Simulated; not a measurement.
Input file for the program:

Input:
```yaml
crystal:
  lattice:
    - [3.1999998735, 0.0, 0.0]
    - [-1.5999999368, 2.7712811826, 0.0]
    - [0.0, 0.0, 5.0624]
  atoms:
    - { symbol: Hf, position: [0.3333333333, 0.6666666667, 0.75] }
    - { symbol: Hf, position: [0.6666666667, 0.3333333333, 0.25] }
kpoints:
  mp_grid: { grid: [12, 12, 7] }
hamiltonian:
  xc: r2scan
  dispersion: d4
  pseudopotentials: { kind: paw }
scf:
  occupations: { method: gaussian, width: 0.1 }
relax:
  f_tol: 0.02
  max_steps: 150
  cell: {}
output: { eigenvalues: true }
```

Output (shortened):

```
Pseudopotential: Hf, paw, valence charge 26
Functional definition: r2SCAN
Crystal: 2 atoms, lattice volume = 44.894 Å³
Basis set: ecut = 500 eV, 1117 PW (Γ), exchange–correlation on 96×96×160 points (64 copies of the dense FFT grid, shifted against one another)
Bands: 32, of which v1, the nominal top of the filled ones, is band 26 counted from 1 (25 counted from 0)
Symmetry: 24 space group operations
Space group: P63/mmc (ITA 194), of the structure as read, at distance tolerance 3.6e-5 Å
k-points: 76 of 1008
SCF iter   1: F=—  HF=-31466.237288 eV  |F-HF|=—  |Δ(HF+E_count)|=         —  Δρ=8.98e-3  dr2=1.93e-2  dr2_τ=3.50e-2  ethr=1.77e-3  ⟨swp⟩=3.6  Hψ=7829  notcnv=0
preconditioner: auto → Kerker (q_TF=auto, 2.796 Å⁻¹)
SCF iter   2: F=—  HF=-31466.252293 eV  |F-HF|=—  |Δ(HF+E_count)|=   1.50e-2  Δρ=4.25e-3  dr2=5.23e-3  dr2_τ=1.69e-3  ethr=3.70e-5  ⟨swp⟩=2.6  Hψ=6014  notcnv=0  defer=98
SCF iter   3: F=—  HF=-31466.252567 eV  |F-HF|=—  |Δ(HF+E_count)|=   2.74e-4  Δρ=3.41e-3  dr2=3.32e-3  dr2_τ=2.94e-4  ethr=1.00e-5  ⟨swp⟩=2.0  Hψ=3476  notcnv=0  defer=98
SCF iter   4: F=—  HF=-31466.254269 eV  |F-HF|=—  |Δ(HF+E_count)|=   1.70e-3  Δρ=3.65e-4  dr2=5.12e-5  dr2_τ=1.26e-5  ethr=6.38e-6  ⟨swp⟩=2.0  Hψ=4153  notcnv=0  defer=98
SCF iter   5: F=—  HF=-31466.254265 eV  |F-HF|=—  |Δ(HF+E_count)|=   4.12e-6  Δρ=1.25e-4  dr2=7.97e-6  dr2_τ=6.47e-7  ethr=9.84e-8  ⟨swp⟩=2.0  Hψ=3827  notcnv=0  defer=98
SCF iter   6: F=—  HF=-31466.254265 eV  |F-HF|=—  |Δ(HF+E_count)|=   2.50e-7  Δρ=2.96e-5  dr2=3.71e-7  dr2_τ=7.76e-8  ethr=1.53e-8  ⟨swp⟩=2.0  Hψ=4311  notcnv=0  defer=98
SCF iter   7: F=-31466.254265 eV  HF=-31466.254265 eV  |F-HF|=1.12e-8  |Δ(HF+E_count)|=   6.65e-8  Δρ=9.07e-6  dr2=3.94e-8  dr2_τ=1.14e-9  ethr=1.92e-10  ⟨swp⟩=7.1  Hψ=10436  notcnv=0
SCF 1 converged in 7 iterations: F = -31466.254265 eV  dr2 = 3.94e-8
relax step   1: F+E_penalty+E_count = -31466.25426534 eV  Δ(F+E_penalty+E_count) = +0.000e0 eV  max|allowed force component| = 1.573e-16 eV/Å  Δτ_max = 0.0000 Å  P = -0.854 GPa  Ω = 44.894 Å³  (7 SCF iters, dr2 threshold 1.00e-7 eV, accepted)
Crystal: 2 atoms, lattice volume = 44.041 Å³
Basis set: ecut = 500 eV, 1093 PW (Γ), exchange–correlation on 96×96×160 points (64 copies of the dense FFT grid, shifted against one another)
iter 1 solved again at ethr=2.96e-7 eV; its pass at ethr=3.10e-3 eV (dr2=1.54e-4 eV) is discarded
SCF iter   1: F=—  HF=-31466.236337 eV  |F-HF|=—  |Δ(HF+E_count)|=         —  Δρ=8.32e-4  dr2=1.60e-4  dr2_τ=1.19e-2  ethr=2.96e-7  ⟨swp⟩=2.4  Hψ=11620  notcnv=0
preconditioner: auto → Kerker (q_TF=auto, 2.805 Å⁻¹)
SCF iter   2: F=—  HF=-31466.253191 eV  |F-HF|=—  |Δ(HF+E_count)|=   1.69e-2  Δρ=3.73e-4  dr2=4.22e-5  dr2_τ=1.93e-5  ethr=2.96e-7  ⟨swp⟩=3.0  Hψ=4660  notcnv=0
SCF iter   3: F=—  HF=-31466.253225 eV  |F-HF|=—  |Δ(HF+E_count)|=   3.35e-5  Δρ=2.40e-4  dr2=2.06e-5  dr2_τ=8.11e-7  ethr=8.12e-8  ⟨swp⟩=2.0  Hψ=2791  notcnv=0
SCF iter   4: F=—  HF=-31466.253234 eV  |F-HF|=—  |Δ(HF+E_count)|=   8.72e-6  Δρ=4.66e-5  dr2=9.90e-7  dr2_τ=1.22e-7  ethr=3.96e-8  ⟨swp⟩=2.9  Hψ=3967  notcnv=0
SCF iter   5: F=—  HF=-31466.253234 eV  |F-HF|=—  |Δ(HF+E_count)|=   6.33e-7  Δρ=1.81e-5  dr2=1.33e-7  dr2_τ=2.65e-9  ethr=3.85e-10  ⟨swp⟩=5.9  Hψ=11433  notcnv=0
SCF iter   6: F=-31466.253234 eV  HF=-31466.253234 eV  |F-HF|=7.76e-9  |Δ(HF+E_count)|=   3.13e-7  Δρ=1.54e-5  dr2=8.78e-8  dr2_τ=1.27e-9  ethr=2.57e-10  ⟨swp⟩=4.5  Hψ=8860  notcnv=0
SCF 2 converged in 6 iterations: F = -31466.253234 eV  dr2 = 8.78e-8
relax step   2: F+E_penalty+E_count = -31466.25323391 eV  Δ(F+E_penalty+E_count) = +1.031e-3 eV  max|allowed force component| = 2.313e-16 eV/Å  Δτ_max = 0.0000 Å  P = +1.308 GPa  Ω = 44.041 Å³  energy of the carried Pulay correction = +9.074e-5 eV  (6 SCF …
Crystal: 2 atoms, lattice volume = 44.553 Å³
iter 1 solved again at ethr=1.08e-7 eV; its pass at ethr=3.10e-3 eV (dr2=5.63e-5 eV) is discarded
SCF iter   1: F=—  HF=-31466.249223 eV  |F-HF|=—  |Δ(HF+E_count)|=         —  Δρ=5.01e-4  dr2=5.71e-5  dr2_τ=4.35e-3  ethr=1.08e-7  ⟨swp⟩=3.1  Hψ=11243  notcnv=0
preconditioner: auto → Kerker (q_TF=auto, 2.799 Å⁻¹)
SCF iter   2: F=—  HF=-31466.255228 eV  |F-HF|=—  |Δ(HF+E_count)|=   6.00e-3  Δρ=2.20e-4  dr2=1.54e-5  dr2_τ=6.35e-6  ethr=1.08e-7  ⟨swp⟩=3.0  Hψ=4654  notcnv=0
SCF iter   3: F=—  HF=-31466.255242 eV  |F-HF|=—  |Δ(HF+E_count)|=   1.45e-5  Δρ=1.42e-4  dr2=7.35e-6  dr2_τ=2.79e-7  ethr=2.95e-8  ⟨swp⟩=2.0  Hψ=2709  notcnv=0
SCF iter   4: F=—  HF=-31466.255249 eV  |F-HF|=—  |Δ(HF+E_count)|=   6.47e-6  Δρ=2.70e-5  dr2=2.92e-7  dr2_τ=1.01e-8  ethr=1.41e-8  ⟨swp⟩=2.0  Hψ=4403  notcnv=0
SCF iter   5: F=—  HF=-31466.255247 eV  |F-HF|=—  |Δ(HF+E_count)|=   1.59e-6  Δρ=1.90e-5  dr2=1.31e-7  dr2_τ=1.98e-8  ethr=5.61e-10  ⟨swp⟩=2.0  Hψ=4404  notcnv=0
SCF iter   6: F=—  HF=-31466.255247 eV  |F-HF|=—  |Δ(HF+E_count)|=   4.73e-8  Δρ=8.30e-6  dr2=2.87e-8  dr2_τ=2.70e-10  ethr=2.53e-10  ⟨swp⟩=2.1  Hψ=3918  notcnv=0
SCF iter   7: F=—  HF=-31466.255247 eV  |F-HF|=—  |Δ(HF+E_count)|=   1.51e-9  Δρ=2.84e-6  dr2=3.85e-9  dr2_τ=2.12e-10  ethr=5.52e-11  ⟨swp⟩=3.0  Hψ=4164  notcnv=0
SCF iter   8: F=—  HF=-31466.255247 eV  |F-HF|=—  |Δ(HF+E_count)|=  1.09e-11  Δρ=1.21e-6  dr2=5.38e-10  dr2_τ=3.22e-11  ethr=7.41e-12  ⟨swp⟩=2.0  Hψ=2729  notcnv=0
SCF iter  10: F=-31466.255247 eV  HF=-31466.255247 eV  |F-HF|=1.09e-11  |Δ(HF+E_count)|=  5.82e-11  Δρ=1.07e-7  dr2=5.07e-12  dr2_τ=2.11e-13  ethr=1.00e-12  ⟨swp⟩=5.1  Hψ=10638  notcnv=0
SCF 3 converged in 10 iterations: F = -31466.255247 eV  dr2 = 5.07e-12
relax step   3: F+E_penalty+E_count = -31466.25524695 eV  Δ(F+E_penalty+E_count) = -9.816e-4 eV  max|allowed force component| = 5.551e-17 eV/Å  Δτ_max = 0.0000 Å  P = -0.007 GPa  Ω = 44.553 Å³  energy of the carried Pulay correction = +3.612e-5 eV  (10 SCF iters, accepted)
Crystal: 2 atoms, lattice volume = 44.553 Å³
iter 1 solved again at ethr=1.07e-8 eV; its pass at ethr=3.10e-3 eV (dr2=5.59e-6 eV) is discarded
SCF iter   1: F=—  HF=-31466.255210 eV  |F-HF|=—  |Δ(HF+E_count)|=         —  Δρ=6.50e-6  dr2=2.01e-9  dr2_τ=2.63e-8  ethr=1.07e-8  ⟨swp⟩=3.4  Hψ=15232  notcnv=0
preconditioner: auto → Kerker (q_TF=auto, 2.799 Å⁻¹)
SCF iter   2: F=—  HF=-31466.255210 eV  |F-HF|=—  |Δ(HF+E_count)|=   1.76e-7  Δρ=3.46e-6  dr2=5.89e-10  dr2_τ=8.94e-10  ethr=3.87e-12  ⟨swp⟩=2.8  Hψ=4520  notcnv=0
SCF iter   3: F=—  HF=-31466.255210 eV  |F-HF|=—  |Δ(HF+E_count)|=   1.30e-9  Δρ=8.08e-7  dr2=3.83e-11  dr2_τ=6.68e-11  ethr=1.13e-12  ⟨swp⟩=2.0  Hψ=4251  notcnv=0
SCF iter   4: F=-31466.255210 eV  HF=-31466.255210 eV  |F-HF|=3.64e-12  |Δ(HF+E_count)|=  1.82e-11  Δρ=1.26e-7  dr2=2.61e-12  dr2_τ=2.67e-12  ethr=1.00e-12  ⟨swp⟩=6.0  Hψ=11804  notcnv=0
SCF 4 converged in 4 iterations: F = -31466.255210 eV  dr2 = 2.61e-12
relax step   4: F+E_penalty+E_count = -31466.25520993 eV  Δ(F+E_penalty+E_count) = +3.701e-5 eV  max|allowed force component| = 5.551e-17 eV/Å  Δτ_max = 0.0000 Å  P = -0.007 GPa  Ω = 44.553 Å³  stress off target by 1.46e-2 GPa  SCF on the basis re-selected at …
basis re-selected at this cell: Δ(F+E_penalty+E_count) = +3.701e-5 eV, ΔP = -0.001 GPa vs the last step
the relaxation is at rest under the 24 symmetry operations that the run kept from its start: a minimum is not shown …
SCF converged after 4 iterations
Stability not checked: this state was not tested for a lower state beside it, because too few of the mixer's solves of this state at the end of the SCF gave a …
Free energy (F): -31466.255210 eV
Harris-Foulkes:  -31466.255210 eV  (|F-HF|=3.64e-12)
Internal energy: -31466.249089 eV  (E = F + TS)
E sigma→0 (E₀):  -31466.252150 eV
Entropy (-TS):   -0.006121 eV (-3.060 meV/atom)
Fermi energy:    19.936031 eV
--- Per-component energies (eV) ---
  E_band       = 45.724802
  E_kinetic    = 849.063908
  E_local      = -10124.897539  (includes V_loc(G=0)·N_el)
  E_nonlocal   = -2497.435116
  E_hartree    = 4767.948521
  E_xc         = -566.827596
  E_vxc        = -586.701669  (∫ρ·V_xc dr)
  E_paw        = -13904.521287  (= ΣΔE_a)
  E_vpaw       = 2840.870805  (= ΣTr[D̂ρ^β])
  E_aug_tail   = -0.000002  (compensation charges beyond the density's cutoff)
  E_vtau       = 28.927208  (kinetic-family band-sum trace: ∫τ·v_τ [+ j·A + Jᵃ·Aᵃ] dr)
  E_ewald      = -9990.095094
  E_disp       = -0.127927  (pairwise vdW)
  E_core_change = 0.643044  (= ΣΔE_core)
  E_smearing   = -0.006121  (= −TS)
  E_closure    =  0.000000  (closes the sum)
  Σ components = -31466.255210   (vs F -31466.255210, Δ=0.00e0)
  [band-id]    e_kinetic+e_local+e_nonlocal+2·e_hartree+e_vxc+e_vpaw+e_augmentation_tail+e_vtau = 45.724638   (vs E_band 45.724802, Δ=-1.65e-4)
--- Forces (eV/Å), atoms counted from 1 ---
  atom   1  Hf     0.00000000     0.00000000     0.00000000
  atom   2  Hf     0.00000000     0.00000000     0.00000000
  max |Σ_I F_I| component: 7.40e-17 eV/Å
--- Stress (GPa, compression-positive) ---
       -0.003916       0.000000       0.000000
        0.000000      -0.003916       0.000000
        0.000000       0.000000      -0.014628
  P = ⅓ Tr σ = -0.0075 GPa (-0.075 kbar)
--- Band table (eV; the first three rows and the last of 76) ---
  k-point 0: bands = ["-43.7581", "-43.6792", "-12.2703", "-11.4892", "-11.4892", "-11.3562", "-11.3562", "-11.3520", "7.8107", "7.8449", "7.8507", "7.8507", "7.8525", "7.8527", "7.8527", "7.8645", "7.8645", "7.8702", "7.8920", "7.8920", "7.9332", "7.9369", …
  k-point 1: bands = ["-43.7542", "-43.6831", "-12.2277", "-11.4826", "-11.4826", "-11.4007", "-11.3628", "-11.3628", "7.8112", "7.8404", "7.8404", "7.8476", "7.8478", "7.8583", "7.8583", "7.8658", "7.8658", "7.8713", "7.8958", "7.8958", "7.9333", "7.9367", …
  k-point 2: bands = ["-43.7433", "-43.6941", "-12.1071", "-11.5353", "-11.4643", "-11.4643", "-11.3814", "-11.3814", "7.8135", "7.8338", "7.8338", "7.8380", "7.8471", "7.8471", "7.8540", "7.8712", "7.8802", "7.8802", "7.9001", "7.9001", "7.9339", "7.9362", …
  k-point 75: bands = ["-43.6742", "-43.6742", "-12.0525", "-12.0525", "-11.8655", "-11.7998", "-11.5022", "-11.5022", "7.8422", "7.8493", "7.8493", "7.8535", "7.8597", "7.8597", "7.8647", "7.8689", "7.8689", "7.8730", "7.8730", "7.8741", "7.9129", "7.9129", …
--- Relaxed structure (3 steps of the walk, 2 accepted, 1 SCFs on fresh bases) ---
  F+E_penalty+E_count = -31466.25520993 eV   max|allowed force component| = 5.551e-17 eV/Å   (the final SCF, on the basis selected at the relaxed cell)
  cell:  # Å, volume = 44.5526 Å³
    - [3.1931954230476496, 2.8806133043796482e-11, 0.0]
    - [-1.5965977115487715, 2.7653883555930587, 0.0]
    - [0.0, 0.0, 5.045354651797643]
  atoms:
    - { symbol: Hf, position: [0.33333333333333326, 0.6666666666666667, 0.7500000000000001] }
    - { symbol: Hf, position: [0.6666666666666666, 0.3333333333333334, 0.25000000000000006] }
```

Cost: about 60 core-seconds (a rough figure) on shared cores.

Space group P6_3/mmc (hcp (Mg type)). The r²SCAN+D4 relaxation kept the symmetry of its start. The run is not spin-polarised. The pairwise dispersion correction was not fitted to metals. Spin–orbit coupling is left out wherever it is not named.

Potentials: the later of the program's two PAW sets.

The program is a plane-wave DFT code.
